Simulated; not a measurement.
## TlNiF$_{3}$: what changed settings do

The reference input for the program (plane-wave DFT with PAW):

```yaml
crystal:
  lattice:
    - [4.0873575233, 0.0, 0.0]
    - [0.0, 4.0873575233, 0.0]
    - [0.0, 0.0, 4.0873575233]
  atoms:
    - { symbol: Tl, position: [0.5, 0.5, 0.5] }
    - { symbol: Ni, position: [0.0, 0.0, 0.0], spin: -2.0 }
    - { symbol: F, position: [0.5, 0.0, 0.0] }
    - { symbol: F, position: [0.0, 0.5, 0.0] }
    - { symbol: F, position: [0.0, 0.0, 0.5] }
basis:
  ecutwfc: 420
kpoints:
  mp_grid: { grid: [4, 4, 4] }
hamiltonian:
  xc: pbe
scf:
  occupations: { method: gaussian, width: 0.1 }
  lower_state_search: "off"
output:
  forces: true
  stress: true
  eigenvalues: true
  populations: true
magnetization:
  spin_polarized: true
```

Command:

```bash
dft run input.yaml --threads 1 --pin off --max-ram 1331MiB --backend cpu --events-out ev --progress --plain --runs-dir out
```

The run converges in 13 SCF iterations on 10 irreducible k-points: pressure 4.47 GPa, gap on the sampled k-points 0.68 eV, cell moment -2.00 μB.

Settings here are deliberately varied, not converged. Each trial's input is given as a difference from the reference's; energies are extrapolated to zero smearing where there is one, and pressure is positive in compression.

Trial 1:

```diff
 crystal:
   atoms:
-    - { symbol: Ni, position: [0.0, 0.0, 0.0], spin: -2.0 }
+    - { symbol: Ni, position: [0.0, 0.0, 0.0], spin: -1.86 }
 basis:
-  ecutwfc: 420
+  ecutwfc: 380
+  xc_grid: 4
 kpoints:
-  mp_grid: { grid: [4, 4, 4] }
+  mp_grid: { grid: [1, 1, 1] }
```

The run converges in 12 SCF iterations on 1 irreducible k-point: energy 287 meV per atom below the reference, pressure -9.15 GPa, gap on the sampled k-points 1.79 eV, cell moment -2.00 μB. It warns that the cutoff lies under the recommended one, 420 eV for these potentials.

Trial 2 (volume scaled):

```diff
 crystal:
   lattice:
-    - [4.0873575233, 0.0, 0.0]
-    - [0.0, 4.0873575233, 0.0]
-    - [0.0, 0.0, 4.0873575233]
+    - [3.9448381655, 0.0, 0.0]
+    - [0.0, 3.9448381655, 0.0]
+    - [0.0, 0.0, 3.9448381655]
   atoms:
-    - { symbol: Ni, position: [0.0, 0.0, 0.0], spin: -2.0 }
+    - { symbol: Ni, position: [0.0, 0.0, 0.0], spin: -1.86 }
 basis:
-  ecutwfc: 420
+  ecutwfc: 160
 hamiltonian:
+  dispersion: d3bjatm
 output:
-  forces: true
-  stress: true
+  forces: false
+  stress: false
```

The run converges in 13 SCF iterations on 10 irreducible k-points: no gap, cell moment -2.00 μB. It warns that the cutoff lies under the recommended one, 420 eV for these potentials; that the model core charge isn't resolved on the dense grid.

Trial 3 (atom left out):

```diff
 crystal:
   atoms:
-    - { symbol: Ni, position: [0.0, 0.0, 0.0], spin: -2.0 }
+    - { symbol: Ni, position: [0.0, 0.0, 0.0], spin: -1.86 }
-    - { symbol: F, position: [0.0, 0.0, 0.5] }
 kpoints:
-  mp_grid: { grid: [4, 4, 4] }
+  mp_grid: { kspacing: 0.71 }
 scf:
+  mixing: { beta: 0.24, preconditioner: kerker_dos }
+  initial_density: { chi_scale: 0, normalization: atom }
+  max_iter: 51
```

The run converges in 13 SCF iterations on 6 irreducible k-points: pressure 0.31 GPa, gap on the sampled k-points 0.74 eV, cell moment -1.00 μB.

Trial 4:

```diff
 crystal:
   atoms:
-    - { symbol: Ni, position: [0.0, 0.0, 0.0], spin: -2.0 }
+    - { symbol: Ni, position: [0.0, 0.0, 0.0], spin: -1.86 }
 hamiltonian:
-  xc: pbe
+  xc: pw92
 scf:
-  occupations: { method: gaussian, width: 0.1 }
+  occupations: { method: methfessel_paxton, width: 0.12 }
```

The run converges in 14 SCF iterations on 10 irreducible k-points: pressure -6.10 GPa, no gap, cell moment -1.99 μB. It warns that the state wasn't tested for a lower one.

Trial 5:

```diff
 crystal:
   atoms:
-    - { symbol: Ni, position: [0.0, 0.0, 0.0], spin: -2.0 }
+    - { symbol: Ni, position: [0.0, 0.0] }
 kpoints:
-  mp_grid: { grid: [4, 4, 4] }
+  mp_grid: { kspacing: 1.1 }
 scf:
-  occupations: { method: gaussian, width: 0.1 }
-  lower_state_search: "off"
+  occupations: { method: tetrahedron_uncorrected }
+  max_iter: 80
+  convergence: { dr2_threshold: "1e-11 eV" }
 output:
-  populations: true
-magnetization:
-  spin_polarized: true
```

The program refuses the input:

```text
Error: YAML parse error: error: line 8 column 21: invalid length 2, expected an array of length 3
```

Next try, with these keys changed back:

```diff
 crystal:
   atoms:
-    - { symbol: Ni, position: [0.0, 0.0] }
+    - { symbol: Ni, position: [0.0, 0.0, 0.0], spin: -1.86 }
 scf:
+  lower_state_search: "off"
 output:
+  populations: true
+magnetization:
+  spin_polarized: true
```

The run converges in 19 SCF iterations on 4 irreducible k-points: energy 32.2 meV per atom above the reference, pressure 5.41 GPa, gap on the sampled k-points 0.63 eV, cell moment -2.00 μB. It warns that the printed bands weren't solved further after the SCF.

Run times: 6 of the runs behind this (inputs of 4 to 5 atoms) needed 4.6 to 13 s of wall time each (median 7.7 s), on one thread (processor not recorded). Of these: PBE+D3(BJ)+ATM single point (5 atoms), 4.6 s; PBE single point (4 runs, 4 to 5 atoms), 5.6 to 10 s each. This isn't a like-for-like benchmark. The program was a development build.
